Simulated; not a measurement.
MgF$_{2}$ (space group Pa-3)

```xyz
12
Lattice="4.8678 0.0000 0.0000 0.0000 4.8678 0.0000 0.0000 0.0000 4.8678" Properties=species:S:1:pos:R:3 pbc="T T T"
Mg     0.0000     2.4339     2.4339
Mg     2.4339     2.4339     0.0000
Mg     2.4339     0.0000     2.4339
Mg     0.0000     0.0000     0.0000
F      1.6601     0.7739     4.0940
F      3.2078     4.0940     0.7739
F      0.7739     4.0940     1.6601
F      4.0940     0.7739     3.2078
F      4.0940     1.6601     0.7739
F      0.7739     3.2078     4.0940
F      3.2078     3.2078     3.2078
F      1.6601     1.6601     1.6601
```

The atoms are displaced by Q × the pattern below (from a DFPT mode at Γ, largest move 1; Q in Å), at fixed cell. It is one choice among 3 degenerate patterns.

| atom | x | y | z |
|---|---|---|---|
| F5 | -0.219 | 0.223 | -0.950 |
| F6 | 0.219 | -0.223 | 0.950 |
| F7 | -0.219 | 0.223 | 0.950 |
| F8 | 0.219 | -0.223 | -0.950 |
| F9 | 0.219 | 0.223 | -0.950 |
| F10 | -0.219 | -0.223 | 0.950 |
| F11 | 0.219 | 0.223 | 0.950 |
| F12 | -0.219 | -0.223 | -0.950 |

Atoms not listed stay in place.

Computed with LDA (plane waves to 420 eV, PAW, scalar-relativistic). k mesh 6×6×6 (Γ-centred), Fermi-Dirac smearing 0.05 eV. MgF2 was relaxed with its symmetry unable to fall. This structure of MgF2 comes from the Materials Project and wasn't matched to a measured cell, so whether it has been observed is unchecked; the measured ambient cells at hand have space group No. 136.

At one point of the scan the forces (eV/Å) are:

| atom | Fx | Fy | Fz |
|---|---|---|---|
| Mg1 | 0.000 | 0.000 | 0.000 |
| Mg2 | 0.000 | 0.000 | 0.000 |
| Mg3 | 0.000 | 0.000 | 0.000 |
| Mg4 | 0.000 | 0.000 | 0.000 |
| F5 | 0.024 | 0.101 | 0.856 |
| F6 | -0.024 | -0.101 | -0.856 |
| F7 | 0.348 | -0.437 | -0.662 |
| F8 | -0.348 | 0.437 | 0.662 |
| F9 | -0.348 | -0.437 | 0.662 |
| F10 | 0.348 | 0.437 | -0.662 |
| F11 | -0.024 | 0.101 | -0.856 |
| F12 | 0.024 | -0.101 | 0.856 |

Task: Which point is it?
(A) Q = 0.047 Å
(B) Q = 0.187 Å
(C) Q = 0.280 Å
(D) Q = 0.140 Å

Result: B, Q = 0.187 Å

(A displaced cell: forces are minus the slopes of the energy, force constants its curvatures, and phonons follow from these.)
